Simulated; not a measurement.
# Notes on ThSiO4

```
Th O Si
1.0
    -3.54344    3.54344    3.19922
     3.54344   -3.54344    3.19922
     3.54344    3.54344   -3.19922
Th O Si
2 8 2
Direct
  0.00000 0.00000 0.00000
  0.75000 0.25000 0.50000
  0.51300 0.34700 0.16600
  0.09700 0.43100 0.33400
  0.18100 0.34700 0.83400
  0.09700 0.76300 0.66600
  0.23700 0.90300 0.33400
  0.65300 0.48700 0.83400
  0.56900 0.90300 0.66600
  0.65300 0.81900 0.16600
  0.50000 0.50000 0.00000
  0.25000 0.75000 0.50000
```

The numbers come from plane-wave PAW DFT: r2SCAN, no spin polarisation, 500 eV, 6×6×6 Γ-centred k points, fermi-dirac occupations (width 0.1 eV). Nothing was relaxed.

Problem. What is the character of the valence top and the conduction bottom?

Solution. Within 0.7 eV of the edges, the states project mainly on O p (94 %) below the gap and on Th f (89 %) above it.

Problem. How is the charge shared?

Solution. Bader charges in e: Th +2.89, Si +3.38, O -1.57. In the mean Si gives up most and O takes most.

Problem. Is the cell too large or too small?

Solution. The pressure is 13.2 GPa (compression positive), so with the atoms held at these fractions the cell would first expand; the forces are large, so a full relaxation may end otherwise. The principal stresses 11.6, 14.0, 14.0 GPa differ, so its shape would change too.

Problem. What is the band gap?

Solution. The gap is 4.88 eV, indirect (the least direct gap found is 4.93 eV).

Problem. What is the formation energy?

Solution. -3.42 eV an atom against the elements' usual phases (free molecules for gases, crystals otherwise, with no correction for O₂ or N₂), so it is bound against them; other compounds may still compete. Relaxing would lower it.

Problem. Which atom feels the largest force, and which way?

Solution. The largest is on O4 (and as large on other atoms): 6.20 eV/Å, components (-4.86, 0.00, -3.85). It makes 179° with the line to a nearest neighbour, Si12 at 1.53 Å, pointing away from it.

Origin: a database entry at a rescaled volume. Caveats: no spin-orbit coupling, which can shift this gap by tenths of an eV; forces this large suggest misplaced atoms in the database entry; atoms or cell far from equilibrium.

The run behind this (12 atoms in its input) took 2.7 min of wall time on one thread (processor not recorded). The program was a development build.
